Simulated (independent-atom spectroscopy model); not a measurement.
Calculated thin-foil intensities (RBEB ionisation, xraylib yields and rates) for an ideal detector. Only a fixed set of main lines is modelled (Kα, Kβ; from Sc Lℓ, Lη, Lα, Lβ1-4,6,15, Lγ1-3; from Gd Mα and Mβ, which are rough), and Siegbahn partners within 80 eV are merged at their weighted mean. Lines under 0.5 % are left out. Conditions: 300 keV beam, spectrum up to 40 keV.

**Question.** Every element of the compound shows at least one peak. Which elements are present, and in what ratio?

| energy (keV) | relative intensity |
| --- | --- |
| 1.204 | 4.0 |
| 1.245 | 1.5 |
| 1.379 | 90.8 |
| 1.419 | 38.8 |
| 1.490 | 5.3 |
| 2.422 | 100.0 |
| 2.525 | 51.0 |
| 9.419 | 3.4 |
| 10.731 | 6.5 |
| 10.839 | 57.5 |
| 11.208 | 73.8 |
| 11.712 | 0.60 |
| 12.480 | 0.85 |
| 12.494 | 11.1 |
| 12.652 | 0.61 |
| 12.691 | 2.9 |
| 12.976 | 12.4 |
| 13.024 | 22.1 |
| 13.211 | 3.1 |
| 15.248 | 4.6 |
| 15.582 | 0.75 |
| 15.709 | 0.88 |

In this model the signal per atom, relative to the largest, is 0.605 for the peak at 1.379, 1.00 for the peak at 2.422.

**Answer.** Bi₂Se₃. Assignments: 1.204 Se Lℓ, 1.245 Se Lη, 1.379 Se Lα1,2, 1.419 Se Lβ1, 1.490 Se Lβ3,4, 2.422 Bi Mα1,2, 2.525 Bi Mβ, 9.419 Bi Lℓ, 10.731 Bi Lα2, 10.839 Bi Lα1, 11.208 Se Kα1,2, 11.712 Bi Lη, 12.480 Bi Lβ6, 12.494 Se Kβ1,3, 12.652 Se Kβ2, 12.691 Bi Lβ4, 12.976 Bi Lβ2,15, 13.024 Bi Lβ1, 13.211 Bi Lβ3, 15.248 Bi Lγ1, 15.582 Bi Lγ2, 15.709 Bi Lγ3. Intensity over signal per atom gives Se 90.8/0.605 ≈ 150, Bi 100.0/1.00 ≈ 100, in the ratio 3 : 2.
